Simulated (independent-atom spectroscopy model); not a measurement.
Simulated microprobe data: single-scattering Monte Carlo (8000 tracks, Dirac elastic cross sections, Joy-Luo stopping), k-ratios against notional pure-element standards, absorption on the way out, no fluorescence or Coster-Kronig feeding. H to Be give no line.

Question: At 15 keV and take-off angle 52.5° a compound of density 9.94 g/cm³ gives the k-ratios Dy Lα 0.469, Cd Lα 0.167, Pd Lα 0.310. It holds only these elements. What is its simplest formula?

Answer: The composition follows by iterating the matrix correction: Dy₂CdPd₂, with mass fractions Dy 50.0 %, Cd 17.3 %, Pd 32.7 %. The matrix corrections, mass fraction over k-ratio, are Dy 1.07, Cd 1.04, Pd 1.06; the escaping fractions of the generated X-rays are Dy 0.96, Cd 0.84, Pd 0.80.

Run: 0.58 s of CPU time on 1 thread of Intel(R) Xeon(R) Processor @ 2.60GHz (shared host), peak memory 0.87 GiB. The time includes the standards where they had not yet been cached.
